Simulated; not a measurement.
A surface is cut from this relaxed crystal of LuF₃:

```cif
data_structure
_symmetry_space_group_name_H-M 'P 1'
_symmetry_Int_Tables_number 1
_cell_length_a 3.9260
_cell_length_b 3.9260
_cell_length_c 4.3096
_cell_angle_alpha 90.000
_cell_angle_beta 90.000
_cell_angle_gamma 120.000
_cell_volume 57.53
loop_
_atom_site_label
_atom_site_type_symbol
_atom_site_fract_x
_atom_site_fract_y
_atom_site_fract_z
_atom_site_occupancy
F1 F 0.33333 0.66667 0.60492 1
F2 F 0.66667 0.33333 0.39508 1
F3 F 0.00000 0.00000 0.00000 1
Lu1 Lu 0.00000 0.00000 0.50000 1
```

Miller indices refer to the conventional cell of P-3m1 (No. 164), a = 3.926 Å, b = 3.926 Å, c = 4.310 Å, α = 90.00°, β = 90.00°, γ = 120.00°. The bulk's gap is 6.74 eV.

The (001) slab of 11 planes, 9.5 Å thick with 15 Å of vacuum as cut; outer planes F (top) and F (bottom).

Theory: DFT PBE, scalar-relativistic, plane waves, PAW. Plane waves to 420 eV, a k mesh through Γ of 9×9×1 on the computed 11-atom cell and Gaussian smearing (0.05 eV); no spin polarisation. The cell repeats along c with a dipole correction in the vacuum.

The slab isn't stoichiometric (Lu3F8), so its surface energy depends on the chemical potentials; it is given with the excess atoms taken from the elements' standard states. The bulk is an insulator but this unreconstructed slab is metallic: the cut is polar, off stoichiometry or leaves dangling bonds, and a real surface would compensate by reconstruction, vacancies or adsorbates.

With the atoms at the bulk's places:

| Property | Result |
| --- | --- |
| Surface energy in the limit rich in the excess atoms' elements | 1.20 J/m² |
| Gap of the slab on the mesh | none (metal or semimetal) |
| Work function | 3.28 eV |
| Bulk valence band top under the vacuum level | 9.83 eV |
| Bulk conduction band bottom under the vacuum level | 3.09 eV |

Problem. What changes when all atoms relax?

Solution. The energy falls by 0.010 J/m² a face, and the largest move is 0.07 Å.

* Surface energy in the limit rich in the excess atoms' elements: 1.19 J/m²
* Gap of the slab on the mesh: none (metal or semimetal)
* Work function: 3.22 eV
* Bulk valence band top under the vacuum level: 9.97 eV
* Bulk conduction band bottom under the vacuum level: 3.22 eV

| plane (bottom to top) | atoms | spacing to next, bulk (Å) | relaxed (Å) | change (%) |
| --- | --- | --- | --- | --- |
| 1 | F | 0.452 | 0.525 | +16.1 |
| 2 | Lu | 0.452 | 0.479 | +5.9 |
| 3 | F | 1.703 | 1.658 | -2.6 |
| 4 | F | 1.703 | 1.716 | +0.8 |
| 5 | F | 0.452 | 0.449 | -0.7 |
| 6 | Lu | 0.452 | 0.449 | -0.7 |
| 7 | F | 1.703 | 1.716 | +0.8 |
| 8 | F | 1.703 | 1.658 | -2.6 |
| 9 | F | 0.452 | 0.479 | +5.9 |
| 10 | Lu | 0.452 | 0.525 | +16.1 |
| 11 | F |  |  |  |

A polar slab this thin has no middle like the bulk, so its surface energy and work functions can be far off.

Spin-orbit coupling is left out, which matters for the bands of heavy elements. Spin polarisation was left out, and a magnetic state may lie lower. LuF3 comes from a database of computed cells and wasn't matched to a measured crystal.

Wall-clock times, where recorded: PBE cell relaxation (4 atoms), 11 s; PBE single point (2 runs, 4 to 11 atoms), 6.1 to 32 s each; PBE relaxation (11 atoms), 2 min. They ran on 2 threads of Arm Neoverse V1. Launch command: `dft run input.yaml --threads 2 --pin off --max-ram 5632MiB --backend cpu --events-out ev --progress --plain --runs-dir out`. This isn't a like-for-like benchmark. The hosts were shared with other jobs. The program was a development build.
